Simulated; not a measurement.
Input:

Input:
```yaml
crystal:
  lattice:
    - [0.0, 2.0069860621, 2.0069860621]
    - [2.0069860621, 0.0, 2.0069860621]
    - [2.0069860621, 2.0069860621, 0.0]
  atoms:
    - { symbol: Al, position: [0.0, 0.0, 0.0] }
kpoints:
  mp_grid: { grid: [17, 17, 17] }
  band_path:
    path:
      - [[0.0, 0.0, 0.0], [0.5, 0.0, 0.5], [0.625, 0.25, 0.625]]  # Γ-X-U
      - [[0.375, 0.375, 0.75], [0.0, 0.0, 0.0], [0.5, 0.5, 0.5], [0.5, 0.25, 0.75], [0.5, 0.0, 0.5]]  # K-Γ-L-W-X
    npoints: 18
basis: { xc_grid: 2 }
hamiltonian:
  xc: pbesol
  pseudopotentials: { paw: { folder: ./paw }, kind: paw }
scf:
  n_extra_bands: 8
  convergence: { dr2_threshold: 0.0000000001 }
  occupations: { method: gaussian, width: 0.1 }
checkpoint: { write: metal.run }
output:
  forces: true
  stress: true
  eigenvalues: true
  cutoff_correction: 700 eV
  dos:
    e_range: [-15.0, 12.0]
    de: 0.05
    nscf_kmesh: { grid: [27, 27, 27] }
    projected: { site_lists: { cell: [Al] } }
```

Output (shortened):

```
Pseudopotential: Al, paw, valence charge 3
Functional definition: PBEsol
Crystal: 1 atoms, lattice volume = 16.168 Å³
Basis set: ecut = 420 eV, 331 PW (Γ), exchange–correlation on 40×40×40 points (8 copies of the dense FFT grid, shifted against one another)
Bands: 10, of which v1, the nominal top of the filled ones, is band 2 counted from 1 (1 counted from 0)
Symmetry: 48 space group operations
Space group: Fm-3m (ITA 225), of the structure as read, at distance tolerance 2.5e-5 Å
k-points: 165 of 4913
SCF iter   1: F=—  HF=-524.602405 eV  |F-HF|=—  |Δ(HF+E_count)|=         —  Δρ=2.33e-2  dr2=9.18e-2  ethr=3.10e-3  ⟨swp⟩=4.4  Hψ=11054  notcnv=0  defer=38
preconditioner: auto → none
SCF iter   2: F=—  HF=-524.566230 eV  |F-HF|=—  |Δ(HF+E_count)|=   3.62e-2  Δρ=1.11e-2  dr2=2.08e-2  ethr=3.06e-3  ⟨swp⟩=1.0  Hψ=2970  notcnv=0  defer=76
SCF iter   3: F=—  HF=-524.552236 eV  |F-HF|=—  |Δ(HF+E_count)|=   1.40e-2  Δρ=2.18e-4  dr2=7.54e-6  ethr=6.93e-4  ⟨swp⟩=1.3  Hψ=1212  notcnv=0  defer=461
SCF iter   4: F=—  HF=-524.552232 eV  |F-HF|=—  |Δ(HF+E_count)|=   4.13e-6  Δρ=1.74e-5  dr2=4.22e-8  ethr=2.51e-7  ⟨swp⟩=2.1  Hψ=1405  notcnv=0  defer=461
SCF iter   5: F=—  HF=-524.552232 eV  |F-HF|=—  |Δ(HF+E_count)|=   1.00e-7  Δρ=1.66e-6  dr2=1.57e-10  ethr=1.41e-9  ⟨swp⟩=1.4  Hψ=1236  notcnv=0  defer=461
SCF iter   6: F=-524.552232 eV  HF=-524.552232 eV  |F-HF|=1.14e-13  |Δ(HF+E_count)|=  3.57e-11  Δρ=6.64e-8  dr2=2.37e-13  ethr=3.33e-12  ⟨swp⟩=7.4  Hψ=7021  notcnv=0
SCF 1 converged in 6 iterations: F = -524.552232 eV  dr2 = 2.37e-13
NSCF: frozen V_eff on 110 k-points
NSCF: frozen V_eff on 560 k-points
SCF converged after 6 iterations
Free energy (F): -524.552232 eV
Harris-Foulkes:  -524.552232 eV  (|F-HF|=1.14e-13)
Internal energy: -524.549693 eV  (E = F + TS)
E sigma→0 (E₀):  -524.550962 eV
Entropy (-TS):   -0.002539 eV (-2.539 meV/atom)
Estimated correction to a cutoff of 700 eV: -0.000251 eV
Fermi energy:    8.091749 eV
--- Per-component energies (eV) ---
  E_band       = 10.836368
  E_kinetic    = 22.847968
  E_local      = 10.680192  (includes V_loc(G=0)·N_el)
  E_nonlocal   = 10.103729
  E_hartree    = 0.104079
  E_xc         = -37.550133
  E_vxc        = -29.531846  (∫ρ·V_xc dr)
  E_paw        = -456.740262  (= ΣΔE_a)
  E_vpaw       = -3.471832  (= ΣTr[D̂ρ^β])
  E_aug_tail   = -0.000003  (compensation charges beyond the density's cutoff)
  E_ewald      = -74.014402
  E_core_change = 0.019139  (= ΣΔE_core)
  E_smearing   = -0.002539  (= −TS)
  E_closure    = 0.000000  (closes the sum)
  Σ components = -524.552232   (vs F -524.552232, Δ=0.00e0)
  [band-id]    e_kinetic+e_local+e_nonlocal+2·e_hartree+e_vxc+e_vpaw+e_augmentation_tail = 10.836367   (vs E_band 10.836368, Δ=-3.07e-7)
--- Forces (eV/Å), atoms counted from 1 ---
  atom   1  Al     0.00000000     0.00000000     0.00000000
  max |Σ_I F_I| component: 0.0 eV/Å
--- Stress (GPa, compression-positive) ---
        0.000878       0.000000       0.000000
        0.000000       0.000878       0.000000
        0.000000       0.000000       0.000878
  P = ⅓ Tr σ = 0.0009 GPa (0.009 kbar)
--- Band table (eV; the first three rows and the last of 165) ---
  k-point 0: bands = ["-3.1728", "20.7136", "20.7136", "20.7136", "22.4305", "22.4305", "22.4305", "24.7676", "27.4670", "27.4670"]
  k-point 1: bands = ["-3.0776", "19.1244", "20.4094", "20.4094", "22.8817", "22.8817", "22.9832", "25.7348", "26.9561", "26.9561"]
  k-point 2: bands = ["-2.7923", "16.7642", "19.8980", "19.8980", "23.0093", "23.7946", "23.7946", "25.9067", "25.9067", "27.8848"]
  k-point 164: bands = ["6.4751", "7.5034", "8.5642", "9.5511", "23.3179", "24.1113", "24.8503", "27.0802", "34.8098", "39.5029"]
```

Cost: about 4 core-seconds (a rough figure) on shared cores.

The cell was relaxed with PBEsol under the symmetry of its start.

Potentials: the earlier of the program's two PAW sets. The files were generated under PBE; for other functionals the program regenerates the frozen cores, and for LDA and PBEsol the local potential too.

The program is a plane-wave DFT code.
